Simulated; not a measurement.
GeRh:
```xyz
8
Lattice="4.8762 0.0000 0.0000 0.0000 4.8762 0.0000 0.0000 0.0000 4.8762" Properties=species:S:1:pos:R:3 pbc="T T T"
Rh     0.5803     0.5803     0.5803
Rh     3.0184     1.8578     4.2959
Rh     4.2959     3.0184     1.8578
Rh     1.8578     4.2959     3.0184
Ge     4.0690     4.0690     4.0690
Ge     1.6309     3.2453     0.8072
Ge     0.8072     1.6309     3.2453
Ge     3.2453     0.8072     1.6309
```

Relaxed with HSE06. Special points in fractions of this cell's reciprocal vectors: Γ (0.000, 0.000, 0.000); X (0.000, 0.500, 0.000); M (0.500, 0.500, 0.000); R (0.500, 0.500, 0.500); X1 (0.500, 0.000, 0.000).

Problem. List the band energies nearest the Fermi level at these points for the unnamed program at the HSE06 level (PAW).

Solution. In eV from the Fermi level; about four levels below and three above (degenerate sets whole), none deeper than 8.9 eV; points with the same levels are listed once.

```
k                                below                above
-  -----------------------------------  -------------------
Γ  -1.40 -1.40 -1.40 -0.29 -0.29 -0.29       2.80 2.80 2.80
X              -1.13 -1.13 -0.93 -0.93  1.76 1.76 2.00 2.00
M              -2.41 -2.41 -1.97 -1.97  0.18 0.18 0.73 0.73
R              -0.36 -0.36 -0.36 -0.36  4.48 4.48 4.48 4.48
```

Space group P2_13. A made-up cell: these elements were put on the sites of a structure type; the Crystallography Open Database copy checked does not list it. COD files the formula under space group No. 62, so this cell is another polymorph or a model. Whether it is the stable phase at ambient conditions was not checked. The HSE06 relaxation kept the symmetry of its start; its stability against distortions is not shown here. The run is not spin-polarised. The hybrid run found no gap, on a coarse k-mesh. Scalar-relativistic: spin–orbit coupling is off unless named, which matters more the heavier the elements.

Potentials: the later of the program's two PAW sets.
